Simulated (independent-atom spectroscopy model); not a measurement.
Simulated ion backscattering from a thin film (Rutherford cross sections with L'Ecuyer screening, mean atomic weights, no energy loss or resonances); ideal resolution, and atoms about as light as the ion give no peak. Conditions: 2 MeV ⁴He ions, scattering angle 120°.

Q: Every element of the compound shows at least one peak. Which elements are present, and in what ratio?

| energy (keV) | relative intensity |
| --- | --- |
| 927 | 37.7 |
| 1277 | 20.9 |
| 1481 | 100.0 |
| 1555 | 60.7 |

In this model the signal per atom, relative to the largest, is 0.124 for the peak at 927, 0.344 for the peak at 1277, 0.824 for the peak at 1481, 1.00 for the peak at 1555.

A: Ca₂TiAlO₅. Assignments: 927 O, 1277 Al, 1481 Ca, 1555 Ti. Intensity over signal per atom gives O 37.7/0.124 ≈ 300, Al 20.9/0.344 ≈ 61, Ca 100.0/0.824 ≈ 120, Ti 60.7/1.00 ≈ 61, in the ratio 5 : 1 : 2 : 1.
